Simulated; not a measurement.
The relaxed structure here is a generated cell of TiAl3: the first start was made by placing the elements on the sites of a structure type, and the end was not matched to a known phase here, so it may be hypothetical. Known forms of TiAl3 include space group No. 139.

One stationary structure of TiAl3. Level of theory: PBEsol (plane waves to 420 eV, PAW, scalar-relativistic).

```cif
data_Al6Ti2
_chemical_formula_sum 'Ti2 Al6'
_space_group_name_H-M_alt 'P 1'
_space_group_IT_number 1
_cell_length_a 8.06809
_cell_length_b 6.82098
_cell_length_c 5.29906
_cell_angle_alpha 82.439
_cell_angle_beta 56.938
_cell_angle_gamma 40.623
loop_
_space_group_symop_operation_xyz
  'x, y, z'
loop_
_atom_site_label
_atom_site_type_symbol
_atom_site_fract_x
_atom_site_fract_y
_atom_site_fract_z
_atom_site_occupancy
Ti1 Ti 0.14310 0.85690 0.14310 1
Ti2 Ti 0.85690 0.14310 0.85690 1
Al1 Al 0.18348 0.18348 0.81652 1
Al2 Al 0.81652 0.81652 0.18348 1
Al3 Al 0.48371 0.79218 0.20782 1
Al4 Al 0.20782 0.51629 0.48371 1
Al5 Al 0.51629 0.20782 0.79218 1
Al6 Al 0.79218 0.48371 0.51629 1
```

Question: Find the space group and the Wyckoff positions (tolerance 0.01 Å).

Answer: Space group Fmmm (No. 69); a = 4.3616 Å, b = 9.6590 Å, c = 12.9259 Å, α = β = γ = 90.00°

```tsv
atom	site	symmetry	x	y	z
Ti	8h	m2m	0.0000	0.1431	0.0000
Al	8i	mm2	0.0000	0.0000	0.1835
Al	16m	m..	0.0000	0.3458	0.1379
```

Question: Give the shortest distances between elements (the closest pairs, up to four, under 3.6 Å).

Answer: Al–Ti 2.65 Å; Al–Al 2.71 Å; Ti–Ti 2.76 Å.

The volume per atom comes out as 17.02 Å³ and the band gap is no gap (metallic). The density of states at the Fermi level is about 0.58 states/eV/atom (0.05 eV Fermi–Dirac broadening, 12×12×12 k-mesh).

No spin polarisation in the result.

The run could not lose the symmetry of its start, so the end can be a saddle point.
